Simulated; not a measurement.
hypothetical Cu (diamond)

```
Cu
1.0
    0.00000     2.67570     2.67570
    2.67570     0.00000     2.67570
    2.67570     2.67570     0.00000
Cu
2
Direct
  0.25000   0.25000   0.25000
  0.00000   0.00000   0.00000
```

E(V) scan at fixed shape, V₀ the volume above. Symmetry pins the atoms to their sites.

Calculation: PBE (plane waves to 420 eV, PAW, scalar-relativistic). k mesh 15×15×15 (Γ-centred), Fermi-Dirac smearing 0.05 eV. E stands for the smeared free energy. Compression counts positive. Cu is run without spin polarisation. Cu was placed on the diamond prototype; in this space group it isn't among the measured cells at hand, so it is a hypothetical phase, unless it forms under other conditions; the measured ambient cells at hand have space group No. 225. Cu was relaxed with its symmetry unable to fall. The zero of ΔE is the relaxed starting cell. The last digit holds for this mesh only.

```
V (Å³/atom)  ΔE (meV/atom)
-----------  -------------
16.091               118.6
16.602                77.4
17.113            withheld
17.624                24.7
18.135                10.4
18.645                 2.5
19.156                 0.0
19.667                 2.2
20.178                 8.3
20.689                17.8
21.200                30.2
21.710                44.9
22.221                61.6
```

**Question.** Fit a third-order Birch-Murnaghan form (E₀, V₀, B₀, B₀′ free) to the given rows and predict ΔE at V = 17.113.

**Answer.** Least squares on the 12 given rows: ΔE = E₀ + (9V₀B₀/16)·y²·[2 + (B₀′ − 4)y], y = (V₀/V)^(2/3) − 1, with V₀ = 19.158 Å³/atom, B₀ = 54.40 GPa (160.2 GPa = 1 eV/Å³; the term in eV is multiplied by 1000), B₀′ = 5.06, E₀ = 0.03 meV/atom; root-mean-square residual 0.03 meV/atom. At 17.113 the fit gives 46.6 meV/atom; the calculation gives 46.6 meV/atom, the same to the digits shown. For the pressure the fit gives 8.2 GPa against the computed 8.2 GPa.

(A scan under strain: stresses follow from slopes of the energy per volume, elastic moduli from its curvatures.)
